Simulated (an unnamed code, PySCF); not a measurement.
## FMg+ (SMILES [F][Mg+]): values from several kinds of calculation

```csv
quantity,value,level,conditions
highest occupied level,-17.32 eV,"CAM-B3LYP/def2-TZVPD, PySCF",[1]
highest occupied level,-17.67 eV,"M06-2X/def2-TZVPD, PySCF",[2]
highest occupied level,-13.92 eV,"PBE/def2-TZVPD, PySCF",[2]
highest occupied level,-15.66 eV,"PBE0/def2-TZVPD, PySCF",[1]
highest occupied level,-14.06 eV,"r2SCAN/def2-TZVPD, PySCF",[2]
mean static polarisability,10.9 bohr³,"CAM-B3LYP/def2-TZVPD, PySCF",[1]
mean static polarisability,9.48 bohr³,"M06-2X/def2-TZVPD, PySCF",[2]
mean static polarisability,13.3 bohr³,"PBE/def2-TZVPD, PySCF",[2]
mean static polarisability,11.0 bohr³,"PBE0/def2-TZVPD, PySCF",[1]
mean static polarisability,11.4 bohr³,"r2SCAN/def2-TZVPD, PySCF",[2]
orbital gap,8.01 eV,"CAM-B3LYP/def2-TZVPD, PySCF",[1]
orbital gap,8.26 eV,"M06-2X/def2-TZVPD, PySCF",[2]
orbital gap,3.19 eV,"PBE/def2-TZVPD, PySCF",[2]
orbital gap,5.78 eV,"PBE0/def2-TZVPD, PySCF",[1]
orbital gap,4.46 eV,"r2SCAN/def2-TZVPD, PySCF",[2]
vertical electron affinity (to the doublet; negative means unbound),7.64 eV,"CCSD(T)/CBS(def2-TZVPPD,def2-QZVPPD), the unnamed code",[3]
```

[1] gas phase, geometry r2SCAN-D4/def2-TZVPD. [2] gas phase, geometry PBE0-D3(BJ)/def2-TZVPD. [3] geometry B3LYP-D3(BJ)/def2-TZVP (unnamed code). Frozen core, no spin-orbit coupling.

Read each number with its level of theory.
